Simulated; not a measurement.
**Fast substrates for surface-wave filters**

A comparison from first-principles data. A thin piezoelectric film on a fast substrate raises the frequency that a given finger pitch reaches and keeps the wave at the surface.

4H-SiC serves as the reference. Isotropic (polycrystal) averages. Wavelength 0.8 μm (twice a pitch of 0.4 μm); target 3.5 GHz. All rows have a gap at this level.

Computed with a plane-wave PAW program. v_l, v_t: r²SCAN, elastic tensor, Hill average; density: r²SCAN, relaxed cell. The D4 dispersion term is added in values of the rows Ge (Fd-3m, cF136).

Working rules: ν = (v_l² − 2v_t²)/(2(v_l² − v_t²)); v_R ≈ v_t (0.87 + 1.12ν)/(1 + ν); f = v_R/wavelength; pitch = v_R/2f.

| crystal | v_l (km/s) | v_t (km/s) | density (g/cm³) | Poisson ratio | Rayleigh speed (km/s) | frequency (GHz) | pitch for the target (nm) |
|---|---|---|---|---|---|---|---|
| BN (wurtzite) | 16.33 | 10.76 | 3.49 | 0.116 | 9.641 | 12.05 | 1380 |
| sapphire (α-Al2O3) | 10.93 | 6.43 | 3.99 | 0.235 | 5.900 | 7.38 | 843 |
| AlAs (zinc blende) | 6.06 | 3.49 | 3.70 | 0.252 | 3.212 | 4.02 | 459 |
| diamond | 18.29 | 12.46 | 3.54 | 0.067 | 11.036 | 13.80 | 1580 |
| α-quartz SiO2 | 6.07 | 4.09 | 2.64 | 0.084 | 3.638 | 4.55 | 520 |
| GaAlN2 (P-4m2, tP4) | 8.77 | 5.05 | 4.75 | 0.252 | 4.648 | 5.81 | 664 |
| 4H-SiC, reference | 12.42 | 7.92 | 3.22 | 0.157 | 7.159 | 8.95 | 1020 |
| polar orthorhombic HfO2 (Pca2₁) | 6.03 | 3.37 | 10.47 | 0.273 | 3.113 | 3.89 | 445 |
| Ge (Fd-3m, cF136) | 5.11 | 3.06 | 4.67 | 0.220 | 2.800 | 3.50 | 400 |
| TiO2 (anatase) | 8.52 | 4.00 | 3.88 | 0.359 | 3.744 | 4.68 | 535 |
| MgS (zinc blende) | 6.54 | 3.21 | 2.06 | 0.341 | 2.997 | 3.75 | 428 |

Runs started from generated or typed cells of the structure named: BN; AlAs; diamond; TiO2; MgS. No claim is made that these are known or stable phases: GaAlN2 (P-4m2, tP4); Ge (Fd-3m, cF136). Of the phases: diamond is metastable against graphite at zero pressure. Over 15 meV/atom above the lowest phase of their formula at hand: BN (79 meV/atom, r²SCAN), polar orthorhombic HfO2 (21 meV/atom, r²SCAN), Ge (Fd-3m, cF136) (58 meV/atom, r²SCAN+D4), MgS (31 meV/atom, r²SCAN). Spin–orbit coupling is left out unless named.

Worked for α-quartz SiO2:

ν = (6.07² − 2 × 4.09²)/(2 × (6.07² − 4.09²)) = 0.084; v_R = 4.09 × (0.87 + 1.12 × 0.084)/(1 + 0.084) = 3.638 km/s; f = 3.638/0.8 = 4.55 GHz; pitch for the target: 500 × 3.638/3.5 = 520 nm.

In order of Rayleigh speed, highest first: diamond (11.036 ± 0.41), BN (9.641 ± 0.36), 4H-SiC (7.159 ± 0.27), sapphire (5.900 ± 0.23), GaAlN2 (P-4m2, tP4) (4.648 ± 0.19), TiO2 (3.744 ± 0.15) ≈ α-quartz SiO2 (3.638 ± 0.14), AlAs (3.212 ± 0.13) ≈ polar orthorhombic HfO2 (3.113 ± 0.13) ≈ MgS (2.997 ± 0.12), Ge (Fd-3m, cF136) (2.800 ± 0.11). The ± follows from allowances picked for this note (v_l 3 %, v_t 3 %, 3 % for the model), carried to first order and added in quadrature; ≈ joins neighbours closer than their two ± added in quadrature. On this figure 2 of 10 candidates do clearly better than the reference.

The usual expectation is that Rayleigh speed falls with density (speed goes as √(modulus/density), and light-element solids have the best ratio). These rows show no such trend (rank correlation −0.18 over 11 rows); without MgS it is −0.48.

Single-crystal speeds depend on cut and direction, and the film changes the speed. Where several phases of a formula are at hand, those over 0.1 eV/atom above the lowest were not drawn (by r²SCAN where it compared them, else by the largest value; a layered or molecular lowest phase counts only with a dispersion term); other phases could lie lower still. The rows are a sample of crystals with v_t over 3 km/s, picked without regard to agreement with measurement. Limits of the draw: gap over 0.3 eV, v_l over 1.45 v_t, v_t over 3 km/s; for moduli and speeds, an anisotropy index under 2.5, no layered crystals; no unfamiliar magnets, and cubic perovskites only if shown or known to be stable. As a rule kept out of such tables: 4f compounds, open-shell compounds run without a Hubbard term, cells found unstable in the tests at hand, cells close to a higher symmetry, and runs set to a pressure or over 12 % in volume from the crystal's fullest run.
